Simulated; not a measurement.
hypothetical WSe2 (fluorite type, space group Fm-3m)

```xyz
3
Lattice="0.0000 3.1311 3.1311 3.1311 0.0000 3.1311 3.1311 3.1311 0.0000" Properties=species:S:1:pos:R:3 pbc="T T T"
W      0.0000     0.0000     0.0000
Se     1.5655     1.5655     1.5655
Se     4.6966     4.6966     4.6966
```

In this cell atom 1 (W, nearest neighbour Se at 2.712 Å; its periodic images, 4.4 Å or more away, move with it) is moved by s along Cartesian [110], unit vector (0.707, 0.707, 0.000); all other atoms and the cell stay fixed.

The numbers are results of r2SCAN (plane waves to 500 eV, PAW, scalar-relativistic), not measurements. k mesh 10×10×10 (Γ-centred), Fermi-Dirac smearing 0.05 eV. Energies are smeared free energies. With partly filled bands, energies and forces of such displacements shift with the k mesh and the smearing. On this mesh the relaxed cell isn't quite at rest: it carries a pressure of 0.2 GPa (compression positive) at the zero of the scan. Relaxed WSe2 ends ferromagnetic. Spin-orbit coupling is left out, though W is heavy. WSe2 was placed on the fluorite prototype; in this space group it isn't among the measured cells at hand, so it is a hypothetical phase, unless it forms under other conditions; the measured ambient cells at hand have space group No. 194. WSe2 was relaxed with its symmetry unable to fall. Other magnetic orders were not checked, so this need not be the ground state. ΔE is measured from the undisplaced structure. The last digit holds for this mesh only.

| s (Å) | ΔE (meV/cell) |
|---|---|
| -0.540 | 1363.6 |
| -0.432 | 856.0 |
| -0.324 | withheld |
| -0.216 | 194.9 |
| -0.108 | 46.7 |
| 0.000 | 0.0 |
| 0.108 | 46.7 |
| 0.216 | 194.9 |
| 0.324 | withheld |
| 0.432 | 856.0 |
| 0.540 | 1363.6 |

Fit an even polynomial form (powers 2, 4, 6) to the given rows and predict ΔE at s = -0.324.

Least squares on the 9 given rows: ΔE = (3965)·s² + (4921)·s⁴ + (-8508)·s⁶, in meV/cell with s in Å; root-mean-square residual 0.11 meV/cell. At -0.324 the fit gives 460.6 meV/cell; the calculation gives 462.8 meV/cell, so the interpolation is off by -2.2 (-0.5 %). The quadratic term alone would give 416.2 meV/cell.

(A displaced cell: forces are minus the slopes of the energy, force constants its curvatures, and phonons follow from these.)
